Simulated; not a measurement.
TiH2 (space group I4/mmm)

```yaml
crystal:
  lattice:
    - [-1.59929, 1.59929, 2.10888]
    - [1.59929, -1.59929, 2.10888]
    - [1.59929, 1.59929, -2.10888]
  atoms:
    - { symbol: Ti, position: [0.00000, 0.00000, 0.00000] }
    - { symbol: H, position: [0.25000, 0.75000, 0.50000] }
    - { symbol: H, position: [0.75000, 0.25000, 0.50000] }
```

This relaxed cell (volume V₀) is scaled evenly in all directions, its shape held. Symmetry pins the atoms to their sites.

Calculation: PBE (plane waves to 420 eV, PAW, scalar-relativistic). k mesh 20×20×20 (Γ-centred), Fermi-Dirac smearing 0.05 eV. Energies are smeared free energies. Compression counts positive. With the shape held, the modulus is that of even scaling; a crystal free to change shape is softer. This is one of several known forms of TiH2; the measured ambient cells at hand have space group No. 225. TiH2 is run without spin polarisation. TiH2 was relaxed with its symmetry unable to fall. The zero of ΔE is the relaxed starting cell. The last digit holds for this mesh only.

| V (Å³/atom) | ΔE (meV/atom) |
|---|---|
| 6.041 | 107.8 |
| 6.271 | withheld |
| 6.501 | 34.4 |
| 6.732 | 14.5 |
| 6.962 | 3.4 |
| 7.192 | 0.0 |
| 7.422 | 3.1 |
| 7.652 | 11.7 |
| 7.882 | 25.1 |
| 8.112 | 42.5 |
| 8.343 | 63.3 |

Problem. Fit a third-order Birch-Murnaghan form (E₀, V₀, B₀, B₀′ free) to the given rows and predict ΔE at V = 6.271.

Solution. Least squares on the 10 given rows: ΔE = E₀ + (9V₀B₀/16)·y²·[2 + (B₀′ − 4)y], y = (V₀/V)^(2/3) − 1, with V₀ = 7.191 Å³/atom, B₀ = 140.8 GPa (160.2 GPa = 1 eV/Å³; the term in eV is multiplied by 1000), B₀′ = 3.97, E₀ = 0.03 meV/atom; root-mean-square residual 0.05 meV/atom. At 6.271 the fit gives 64.9 meV/atom; the calculation gives 64.9 meV/atom, the same to the digits shown. For the pressure the fit gives 25.3 GPa against the computed 25.3 GPa.

(Under strain, the slope of the energy per volume gives the stress and its curvature an elastic modulus.)
